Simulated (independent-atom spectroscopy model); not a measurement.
# X-ray reflectivity of SiC / GaN

Calculated: specular X-ray reflectivity by Parratt recursion with Névot-Croce roughness and Henke factors; no beam divergence or background; θ is the grazing angle of incidence, not 2θ. Photon energy 17479.3 eV; layers from the top.

```
layer  density (g/cm³)  thickness (nm)  roughness of its top (nm)
  SiC             2.76            1.78                       0.49
  GaN             6.15       substrate                       0.59
```

(θ (°), log₁₀ R): (0.100, -0.02), (0.150, -0.10), (0.200, -1.33), (0.250, -1.99), (0.300, -2.52), (0.350, -3.00), (0.400, -3.48), (0.450, -3.99), (0.500, -4.59), (0.550, -5.45), (0.600, -6.57), (0.650, -5.70), (0.700, -5.39), (0.750, -5.29), (0.800, -5.28), (0.850, -5.32), (0.900, -5.41), (0.950, -5.52), (1.000, -5.66), (1.050, -5.82), (1.100, -6.00), (1.150, -6.20), (1.200, -6.41), (1.250, -6.64), (1.300, -6.89), (1.350, -7.15), (1.400, -7.42), (1.450, -7.71), (1.500, -8.00), (1.550, -8.29), (1.600, -8.57), (1.650, -8.82)

The reflectivity stays below one half from 0.2° on. Away from its ends the grid shows 1 minimum deeper than 0.02 in log₁₀ R, and log₁₀ R is -8.8 at 1.65°.
